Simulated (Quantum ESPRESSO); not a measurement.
**Band energies of SiO$_{2}$**

```xyz
12
Lattice="5.0407 0.0000 0.0000 0.0000 6.9808 0.0000 0.0000 0.0000 5.0232" Properties=species:S:1:pos:R:3 pbc="T T T"
O      3.3086     2.0973     2.2496
O      1.7321     4.8835     4.7611
O      4.2525     5.5877     4.7611
O      0.7882     1.3931     2.2496
O      2.5995     6.6195     1.5198
O      2.4412     0.3613     4.0314
O      4.9616     3.1291     4.0314
O      0.0791     3.8516     1.5198
Si     0.2296     4.3618     5.0212
Si     4.8111     2.6190     2.5096
Si     2.2908     0.8714     2.5096
Si     2.7500     6.1094     5.0212
```

PBEsol (Quantum ESPRESSO, PseudoDojo norm-conserving, 84 Ry, no spin-orbit coupling); path ΓXSYΓZURTZ,YT,UX,SR; energies in eV from the valence-band maximum.

```
k (1/Å)  point  band 28  band 29  band 30  band 31  band 32  band 33  band 34  band 35
-------  -----  -------  -------  -------  -------  -------  -------  -------  -------
0.00         Γ    -0.89    -0.50    -0.34    -0.13     0.00     5.82     8.93     9.11
0.21              -0.82    -0.69    -0.38    -0.16    -0.06     6.11     9.04     9.16
0.63         X    -1.02    -0.50    -0.50    -0.34    -0.34     7.81     7.81     9.39
0.83              -0.96    -0.47    -0.47    -0.41    -0.41     8.00     8.00     9.32
1.25         S    -1.29    -0.44    -0.44    -0.44    -0.44     8.88     8.88     8.88
1.67              -0.96    -0.46    -0.46    -0.40    -0.40     7.99     7.99     9.23
1.87         Y    -0.99    -0.47    -0.47    -0.33    -0.33     7.81     7.81     9.23
2.29              -0.88    -0.46    -0.42    -0.21    -0.06     6.11     8.96     9.12
2.50         Γ    -0.89    -0.50    -0.34    -0.13     0.00     5.82     8.93     9.11
2.95         Z    -0.70    -0.44    -0.44    -0.19    -0.19     7.03     7.03     9.18
3.36              -0.91    -0.72    -0.72    -0.04    -0.04     7.69     7.69     9.21
3.57         U    -0.95    -0.78    -0.78    -0.01    -0.01     8.10     8.10     8.97
3.88              -1.14    -0.83    -0.83    -0.16    -0.16     8.50     8.50     9.15
4.04              -1.14    -0.74    -0.74    -0.33    -0.33     8.92     8.92     9.33
4.20         R    -1.16    -0.58    -0.58    -0.50    -0.50     9.33     9.33     9.35
4.35              -1.12    -0.71    -0.63    -0.45    -0.38     8.99     9.05     9.26
4.67              -0.78    -0.78    -0.77    -0.32    -0.30     8.23     8.24     9.01
4.82         T    -0.80    -0.66    -0.66    -0.32    -0.32     8.11     8.11     8.98
5.13              -0.81    -0.53    -0.53    -0.27    -0.27     7.43     7.43     9.30
5.29              -0.74    -0.46    -0.46    -0.22    -0.22     7.14     7.14     9.22
5.44         Z    -0.70    -0.44    -0.44    -0.19    -0.19     7.03     7.03     9.18
5.44         Y    -0.99    -0.47    -0.47    -0.33    -0.33     7.81     7.81     9.23
5.74              -0.86    -0.60    -0.60    -0.32    -0.32     8.01     8.01     9.15
5.89         T    -0.80    -0.66    -0.66    -0.32    -0.32     8.11     8.11     8.98
5.89         U    -0.95    -0.78    -0.78    -0.01    -0.01     8.10     8.10     8.97
6.12              -0.96    -0.71    -0.71    -0.12    -0.12     7.93     7.93     9.24
6.34         X    -1.02    -0.50    -0.50    -0.34    -0.34     7.81     7.81     9.39
6.34         S    -1.29    -0.44    -0.44    -0.44    -0.44     8.88     8.88     8.88
6.49              -1.24    -0.48    -0.48    -0.44    -0.44     8.93     8.93     8.98
6.79         R    -1.16    -0.58    -0.58    -0.50    -0.50     9.33     9.33     9.35
```

The PBEsol gap is direct, 5.82 eV at Γ. Another valence extremum on the path lies within 0.02 eV, too close to call.

Geometry of the Materials Project entry, not relaxed at this level.

This is not the ordinary phase of the substance; no match was found in the copy of COD used, and its stability was not checked.

Letters of k points follow the standard setting of the lattice, whose axes may be ordered differently from the printed cell.
